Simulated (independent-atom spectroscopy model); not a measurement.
SrLi₂SiO₄: neutron scattering length density

Material: SrLi₂SiO₄, density 3.428 g/cm³ (from a DFT-relaxed cell). Computed from tabulated neutron scattering lengths and cross sections; absorption goes as the wavelength, and magnetic scattering is left out.

Wavelength 1.54 Å.

- Scattering length density: 3.26 × 10⁻⁶ Å⁻²
- Critical q: 0.0128 Å⁻¹
- Absorption coefficient: 1.30 cm⁻¹
- Incoherent coefficient: 0.0203 cm⁻¹
- N × coherent cross section (no crystal structure): 0.279 cm⁻¹
- 1/e length, absorption and incoherent: 7.57 mm
- X-ray scattering length density at Cu Kα (rₑNΣf₁, Henke): 27.1 × 10⁻⁶ Å⁻²
